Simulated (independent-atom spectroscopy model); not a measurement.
## NiPS₃: X-ray fluorescence

Material: NiPS₃, density 3.177 g/cm³ (from a DFT-relaxed cell). Calculated with the Sherman equation for a thick sample under monochromatic light: primary fluorescence only, ideal detector. Only a fixed set of main lines is modelled (Kα, Kβ; from Sc Lℓ, Lη, Lα, Lβ1-4,6,15, Lγ1-3; from Gd Mα and Mβ, which are rough), and Siegbahn partners within 80 eV are merged at their weighted mean. Lines under 1 keV or 0.3 % are left out.

Conditions: 40 keV photons, incidence 30°, take-off 60° from the surface.

```
energy (keV)  assignment  relative intensity  depth (μm)
       2.307     S Kα1,2                0.62         2.9
       7.472    Ni Kα1,2               100.0          28
       8.265    Ni Kβ1,3                17.8          37
```

The depth is the 1/e sampling depth of each line in this geometry.

No peak is listed for P: its lines are not excited, lie outside the range or fall under the cut.
